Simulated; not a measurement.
The relaxed structure here is a generated cell of Hf3N4: the first start was made by placing the elements on the sites of a structure type, and the end was not matched to a known phase here, so it may be hypothetical.

The end point of a relaxation of Hf₃N₄. Space group Im-3m (No. 229), AFLOW prototype A4B3_cI14_229_c_b (as in Pt3O4). Calculation: PBEsol (plane waves to 420 eV, PAW, scalar-relativistic).

```cif
data_Hf6N8
_chemical_formula_sum 'N8 Hf6'
_space_group_name_H-M_alt 'Im-3m'
_space_group_IT_number 229
_space_group_name_Hall '-I 4 2 3'
_cell_length_a 5.41500
_cell_length_b 5.41500
_cell_length_c 5.41500
_cell_angle_alpha 90.000
_cell_angle_beta 90.000
_cell_angle_gamma 90.000
loop_
_atom_site_label
_atom_site_type_symbol
_atom_site_symmetry_multiplicity
_atom_site_Wyckoff_symbol
_atom_site_fract_x
_atom_site_fract_y
_atom_site_fract_z
_atom_site_occupancy
N1 N 8 c 0.25000 0.25000 0.25000 1
Hf1 Hf 6 b 0.00000 0.00000 0.50000 1
```
(The calculation used a cell of 7 atoms; values per cell refer to that cell.)

| Quantity | Result |
|---|---|
| Volume per atom | 11.34 Å³ |
| Band gap | zero (metallic) |
| Density of states at the Fermi level | about 0.54 states/eV/atom (0.05 eV Fermi–Dirac broadening, 12×12×12 k-mesh) |
| Shortest distances | Hf–N 2.34 Å; N–N 2.71 Å; Hf–Hf 2.71 Å |
| k-mesh | 12×12×12 |

Band energies at high-symmetry points (eV from the Fermi level; labels of this space group; no spin-orbit coupling), from −5 eV up to 3.7 eV:

```json
[
 {"point": "Γ", "energies": "-3.19 -3.19 -3.19 -3.19 -3.19 -3.19 -2.02 -2.02 -0.40 0.02 0.02 0.02 0.31 0.31 1.40"},
 {"point": "H", "energies": "-2.23 -2.23 -2.23 -1.26 -0.24 -0.24 -0.24 2.52 2.52"},
 {"point": "N", "energies": "-4.98 -4.87 -3.55 -3.04 -2.79 -2.50 -1.57 -1.49 -0.79 0.18 0.40 2.90 3.20 3.46"},
 {"point": "P", "energies": "-3.90 -3.90 -3.90 -3.78 -3.78 -3.13 -3.13 -3.13 -2.32 -2.32 -2.32 -1.86 2.59 2.59 2.59"}
]
```

No spin polarisation in the result.

The run could not lower the symmetry of its start; a shaken copy of this end point relaxes with PBEsol to Cm (No. 8), 0.86 eV/atom lower.
